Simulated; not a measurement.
CdTe:
```
CELL_PARAMETERS angstrom
      4.58346     0.00000     0.00000
     -2.29173     3.96939     0.00000
      0.00000     0.00000     7.51527
ATOMIC_POSITIONS crystal
  Cd 0.33333 0.66667 0.00027
  Cd 0.66667 0.33333 0.50027
  Te 0.33333 0.66667 0.37473
  Te 0.66667 0.33333 0.87473
```

Relaxed with PBEsol. Special points in fractions of this cell's reciprocal vectors: Γ (0.000, 0.000, 0.000); M (0.500, 0.000, 0.000); K (0.333, 0.333, 0.000); A (0.000, 0.000, 0.500); L (0.500, 0.000, 0.500); H (0.333, 0.333, 0.500).

List the band energies nearest the valence-band maximum at these points for PBEsol in a plane-wave PAW code.

In eV from the valence-band maximum; about four levels below and three above (degenerate sets whole), none deeper than 8.9 eV; points with the same levels are listed once.

```csv
k,below,above
Γ,-0.80 -0.80 -0.07 0.00 0.00,0.69 1.56 4.50 4.50
M,-2.73 -1.87 -1.44 -0.79,2.37 2.61 4.02
K,-3.05 -1.97 -1.97 -1.78,3.25 4.13 4.13
A,-0.43 -0.43 -0.43 -0.43,1.95 1.95 4.95 4.95 4.95 4.95
L,-1.44 -1.44 -1.39 -1.39,2.18 2.18 3.75 3.75
H,-2.50 -2.50 -1.17 -1.17,2.83 2.83 4.95 4.95
```

Space group P6_3mc (wurtzite). The first step of the workflow began from a Materials Project structure, measured or hypothetical; the Crystallography Open Database copy checked does not list it. It is not the phase usual at ambient conditions (space group No. 216). Symmetry was held in the PBEsol relaxation; whether a distortion lowers the energy is not shown. Spin–orbit coupling is left out wherever it is not named.

Potentials: the earlier of the program's two PAW sets. The files were generated under PBE; for other functionals the program regenerates the frozen cores, and for LDA and PBEsol the local potential too.
